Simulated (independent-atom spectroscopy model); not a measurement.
**Simulated characterisation of Tb₂Al₃Si₂**

Density 5.644 g/cm³ (from a cell in the Crystallography Open Database); formula mass 455 g/mol; mass fractions Tb 69.9 %, Al 17.8 %, Si 12.3 %.

**Electron-excited X-ray lines.** Simulated for a thin foil from relativistic binary-encounter-Bethe cross sections with tabulated yields, Coster-Kronig feeding and branching; no absorption or detector response. Only a fixed set of main lines is modelled (Kα, Kβ; from Sc Lℓ, Lη, Lα, Lβ1-4,6,15, Lγ1-3; from Gd Mα and Mβ, which are rough), and Siegbahn partners within 80 eV are merged at their weighted mean. Lines under 0.5 % are left out.

Conditions: 200 keV beam, spectrum up to 20 keV.

```
energy (keV)  assignment  relative intensity
       1.239    Tb Mα1,2                49.8
       1.272       Tb Mβ                19.3
       1.487    Al Kα1,2               100.0
       1.554    Al Kβ1,3                 1.3
       1.740    Si Kα1,2                70.3
       1.836    Si Kβ1,3                 2.0
       5.546       Tb Lℓ                 3.3
       6.269    Tb Lα1,2                78.2
       6.284       Tb Lη                0.93
       6.940      Tb Lβ4                 6.7
       6.977      Tb Lβ1                34.7
       7.097      Tb Lβ3                 9.5
       7.116      Tb Lβ6                0.76
       7.367   Tb Lβ2,15                13.2
       8.105      Tb Lγ1                 6.1
       8.413    Tb Lγ2,3                 3.9
```

**X-ray fluorescence.** Simulated primary fluorescence of a thick homogeneous sample (Sherman equation, xraylib cascade cross sections); no secondary enhancement or detector response. Only a fixed set of main lines is modelled (Kα, Kβ; from Sc Lℓ, Lη, Lα, Lβ1-4,6,15, Lγ1-3; from Gd Mα and Mβ, which are rough), and Siegbahn partners within 80 eV are merged at their weighted mean. Lines under 1 keV or 0.3 % are left out.

Conditions: 20.216 keV photons, incidence 45°, take-off 45° from the surface.

```tsv
energy (keV)	assignment	relative intensity	depth (μm)
1.239	Tb Mα1,2	0.91	0.91
5.546	Tb Lℓ	3.2	4.4
6.269	Tb Lα1,2	100.0	5.8
6.284	Tb Lη	1.7	5.8
6.940	Tb Lβ4	18.6	7.2
6.977	Tb Lβ1	79.1	7.3
7.097	Tb Lβ3	27.5	7.5
7.116	Tb Lβ6	1.3	7.6
7.367	Tb Lβ2,15	23.8	8.1
8.105	Tb Lγ1	9.2	4.8
8.413	Tb Lγ2,3	6.2	4.1
```

The depth is the 1/e sampling depth of each line in this geometry.

**X-ray optical constants.** Computed refractive index n = 1 − δ + iβ (Henke tables, independent atoms, no near-edge structure). The attenuation length counts photoabsorption alone, and no critical angle is given where β exceeds 0.3 δ.

```csv
hν (eV),δ,β,attenuation length (μm),critical angle (°)
68,3.041e-02,2.082e-02,0.0697,–
183.3,1.379e-02,1.314e-02,0.0410,–
421,3.603e-03,1.411e-03,0.166,–
483,2.812e-03,9.862e-04,0.207,–
4510.8,4.821e-05,5.186e-06,4.22,0.563
5414.7,3.315e-05,2.699e-06,6.75,0.467
6930.3,1.958e-05,1.110e-06,12.8,0.359
8047.8,1.430e-05,1.573e-06,7.79,0.306
12398.4,6.576e-06,5.151e-07,15.5,0.208
```

The total electron density is 1.47 per Å³.
